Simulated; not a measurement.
Relaxed TlCl (CsCl type):

```
TlCl
1.0
    7.80012     0.00000     0.00000
    3.90006     3.90006     0.00000
    0.00000     0.00000     3.90006
Tl Cl
2 2
Direct
  0.00000   0.00000   0.00000
  0.50000   0.00000   0.00000
  0.00000   0.50000   0.50000
  0.50000   0.50000   0.50000
```

A phonon eigenvector at M = (0.5, 0.5, 0.0) is frozen into this cell: atom i moves by Q times the vector below, so Q is the largest atomic displacement, in Å. The cell is held. (q is in reciprocal vectors of the primitive cell; the cell shown is doubled to hold the pattern.)

```json
[
 {"atom": "Tl1", "x": "0.000", "y": "0.000", "z": "1.000"},
 {"atom": "Tl2", "x": "0.000", "y": "0.000", "z": "-1.000"}
]
```

Atoms not listed stay in place.

Level of theory: PBE (plane waves to 420 eV, PAW, scalar-relativistic). k mesh 9×9×9 (Γ-centred), Fermi-Dirac smearing 0.05 eV. Spin-orbit coupling is left out, though Tl is heavy. TlCl was relaxed with its symmetry unable to fall.

```csv
Q (Å),−dE/dQ from forces (eV/Å)
-0.660,0.582
-0.550,0.329
-0.440,0.133
-0.330,0.009
-0.220,-0.044
-0.110,-0.039
0.000,0.000
0.110,0.039
0.220,0.044
0.330,-0.009
0.440,-0.133
0.550,-0.329
0.660,-0.582
```

Q: What harmonic wavenumber does the curvature at Q = 0 give?

A: 16i cm⁻¹. E″ = -0.40 eV/Å², M = Σ mᵢ|uᵢ|² = 408.8 u, ν̃ = 521.5·√(|E″|/M), imaginary since E″ < 0.

(For displaced atoms, the force is minus the slope of the energy, and its curvature is a force constant, which sets phonon frequencies.)
